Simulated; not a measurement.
LaSc2F: balancing the decomposition

Level of theory: DFT PBE, scalar-relativistic, plane waves, PAW. Settings: cutoff 420 eV, Γ-centred meshes spaced at most about 0.3 Å⁻¹, and about 0.25 Å⁻¹ or finer for metals (2π included), Gaussian smearing. No spin polarisation.

The zero of energy is the elements' standard structures at the same level (F₂ as a molecule); no fitted shifts are applied.

These are static total energies at zero pressure.

A trial structure of LaSc2F (reached from: TaInSe2 type (P-6m2); relaxed: space group P-6m2 (No. 187), a = 3.469 Å, c = 9.787 Å) has a formation energy of -1.043 eV/atom. At its composition the lowest mixture among the elements and 3 reference phases computed alike (others may be missing) consists of these:

```tsv
phase	source	ΔE_f (eV/atom)
La (solid)	element	0.000
Sc (solid)	element	0.000
LaF3 (P-3c1)	Materials Project	-4.139
```

Q: Write the balanced decomposition and find its energy per atom, per formula unit and per mole of formula units.

A: Balancing La, Sc and F gives 3 LaSc2F → 2 La + 6 Sc + LaF3. The left side holds 12 atoms, and the products take 2/12 (La), 6/12 (Sc) and 4/12 (LaF3) of them. The mixture therefore lies at 2/12 × (0.000) + 6/12 × (0.000) + 4/12 × (-4.139) = -1.380 eV/atom. The reaction energy is -1.380 − (-1.043) = -0.337 eV/atom. Times 4 atoms that is -1.348 eV per LaSc2F, and times 96.485 it is -130 kJ per mole of LaSc2F. Decomposition is downhill, so the trial structure is unstable against this mixture.
